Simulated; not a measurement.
Two states of MnS

```yaml
crystal:
  lattice:
    - [5.34748, 2.67374, 2.67374]
    - [2.67374, 5.34748, 2.67374]
    - [2.67374, 2.67374, 5.34748]
  atoms:
    - { symbol: Mn, position: [0.00000, 0.00000, 0.00000] }
    - { symbol: Mn, position: [0.50000, 0.50000, 0.50000] }
    - { symbol: S, position: [0.25000, 0.25000, 0.25000] }
    - { symbol: S, position: [0.75000, 0.75000, 0.75000] }
```

Method: r2SCAN; PAW, plane waves to 500 eV, 6×6×6 Γ-centred mesh, fermi-dirac occupations (width 0.1 eV), atoms fixed.

State A: Mn1 up, Mn2 down (collinear spin). State B: Mn1 up, Mn2 up (collinear spin).

**Question.** Which state is lower, and how do they differ?

**Answer.** State A is lower by 36.4 meV an atom at zero smearing; in free energy at this smearing B lies +35.7 meV an atom from A.

```tsv
state	free energy (meV/atom)	largest moment in a small sphere (μB)	net moment (μB/cell)	gap on mesh (eV)	pressure (GPa)	largest force (eV/Å)
A	0.0	4.42	0.00	2.02	-7.0	0.00
B	35.7	4.52	9.99	0.35	-5.4	0.00
```

Origin: a known structure type with other elements, at an estimated volume, so it need not be a known compound.

Run times: of two timed runs behind this (inputs of 4 atoms), the shorter took 1.8 min of wall time and the longer 2.5 min, on one thread of Arm Neoverse N1. Launch command: `dft run input.yaml --threads 1 --pin off --max-ram 2560MiB --backend cpu --events-out ev --progress --plain --runs-dir out`. The hosts were shared with other jobs. The program was a development build.
